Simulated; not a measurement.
**From formation energies to a reaction energy: InGaAs2**

Level of theory: DFT PBE, scalar-relativistic, plane waves, PAW. Settings: cutoff 420 eV, Γ-centred meshes spaced at most about 0.3 Å⁻¹, and about 0.25 Å⁻¹ or finer for metals (2π included), Gaussian smearing. No spin polarisation.

Energies over the elements count from the elements' standard structures at the same level, with no fitted energy shifts.

Temperature and zero-point effects are left out. The reference form of As is held partly by dispersion forces, which this level lacks.

A trial structure of InGaAs2 (reached from: random cell; relaxed: space group P4/mmm (No. 123), a = 5.634 Å, c = 2.807 Å) has a formation energy of 0.104 eV/atom. At its composition the lowest mixture among the elements and 9 reference phases computed alike (others may be missing) consists of these:

```json
{"phase": "GaAs (F-43m)", "source": "COD", "ΔE_f (eV/atom)": "-0.352"}
{"phase": "InAs (F-43m)", "source": "COD", "ΔE_f (eV/atom)": "-0.244"}
```

Q: Write the balanced decomposition and find its energy per atom, per formula unit and per mole of formula units.

A: Balancing In, Ga and As gives InGaAs2 → GaAs + InAs. The left side holds 4 atoms, and the products take 2/4 (GaAs) and 2/4 (InAs) of them. The mixture therefore lies at 2/4 × (-0.352) + 2/4 × (-0.244) = -0.298 eV/atom. The reaction energy is -0.298 − (0.104) = -0.402 eV/atom. Times 4 atoms that is -1.608 eV per InGaAs2, and times 96.485 it is -155 kJ per mole of InGaAs2. Decomposition is downhill, so the trial structure is unstable against this mixture.
